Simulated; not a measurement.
A starting guess for Y2N:

```yaml
crystal:
  lattice:
    - [5.02302, 0.00000, 0.00000]
    - [0.00000, 5.02302, 0.00000]
    - [0.00000, 0.00000, 7.66436]
  atoms:
    - { symbol: Y, position: [0.00000, 0.00000, 0.00000] }
    - { symbol: Y, position: [0.50000, 0.50000, 0.00000] }
    - { symbol: Y, position: [0.50000, 0.00000, 0.27000] }
    - { symbol: Y, position: [0.00000, 0.50000, 0.73000] }
    - { symbol: N, position: [0.50000, 0.00000, 0.70000] }
    - { symbol: N, position: [0.00000, 0.50000, 0.30000] }
```

What pressure and largest force component does DFT-r²SCAN+D4 with PAW potentials find here?

-8.0 GPa and 4.53 eV/Å.

Cell and atoms are relaxed under the start's symmetry. What changes?

The volume shrinks by 24.2 % and the energy changes by -2752 meV/atom; space group P4/nmm. Structure at the end of this first relaxation, on a coarse k-mesh:
```yaml
crystal:
  lattice:
    - [4.55085, 0.00000, 0.00000]
    - [0.00000, 4.55085, 0.00000]
    - [0.00000, 0.00000, 7.08132]
  atoms:
    - { symbol: Y, position: [0.00000, 0.00000, 0.00000] }
    - { symbol: Y, position: [0.50000, 0.50000, 0.00000] }
    - { symbol: Y, position: [0.50000, 0.00000, 0.60232] }
    - { symbol: Y, position: [0.00000, 0.50000, 0.39768] }
    - { symbol: N, position: [0.50000, 0.00000, 0.90736] }
    - { symbol: N, position: [0.00000, 0.50000, 0.09264] }
```

A made-up cell: these elements were put on the sites of a structure type; neither database checked (COD, Materials Project) lists it. Its standing as an ambient phase is unchecked. Symmetry was held in the r²SCAN+D4 relaxation; whether a distortion lowers the energy is not shown. No spin polarisation was allowed.

Potentials: the earlier of the program's two PAW sets. The files were generated under PBE; for other functionals the program regenerates the frozen cores, and for LDA and PBEsol the local potential too.
